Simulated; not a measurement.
An input:

Input:
```yaml
crystal:
  lattice:
    - [0.0, 3.3355974138, 3.3355974138]
    - [3.3355974138, 0.0, 3.3355974138]
    - [3.3355974138, 3.3355974138, 0.0]
  atoms:
    - { symbol: Li, position: [0.75, 0.75, 0.75] }
    - { symbol: Li, position: [0.5, 0.5, 0.5] }
    - { symbol: Cd, position: [0.25, 0.25, 0.25] }
    - { symbol: Cd, position: [0.0, 0.0, 0.0] }
kpoints:
  mp_grid: { grid: [11, 11, 11] }
  band_path:
    path:
      - [[0.0, 0.0, 0.0], [0.5, 0.0, 0.5], [0.625, 0.25, 0.625]]  # Γ-X-U
      - [[0.375, 0.375, 0.75], [0.0, 0.0, 0.0], [0.5, 0.5, 0.5], [0.5, 0.25, 0.75], [0.5, 0.0, 0.5]]  # K-Γ-L-W-X
    npoints: 18
hamiltonian:
  xc: r2scan
  pseudopotentials: { kind: paw }
scf:
  n_extra_bands: 8
  convergence: { dr2_threshold: 0.0000000001 }
  occupations: { method: gaussian, width: 0.1 }
checkpoint: { write: metal.run }
output:
  forces: true
  stress: true
  eigenvalues: true
  cutoff_correction: 700 eV
  dos:
    e_range: [-15.0, 12.0]
    de: 0.05
    nscf_kmesh: { grid: [16, 16, 16] }
    projected: { site_lists: { cell: [Cd, Li] } }
```

### Question
How many symmetry operations and irreducible k-points will the run report?

### Answer
48 operations, 56 of 1331 k-points.

### Question
With a cutoff of 500 eV, how many plane waves at Γ?

### Answer
1893.

It took roughly 27 core-seconds on shared server cores.

Space group Fd-3m. The workflow started from a Materials Project entry (that database holds measured and hypothetical structures alike); the Crystallography Open Database copy checked does not list it. With Li and Cd taken as one species the cell has the higher symmetry Im-3m, so it may be an ordered model of a mixed-site phase. Its standing as an ambient phase is unchecked. The r²SCAN relaxation kept the symmetry of its start; its stability against distortions is not shown here.

Potentials: the later of the program's two PAW sets.

The program is a plane-wave DFT code.
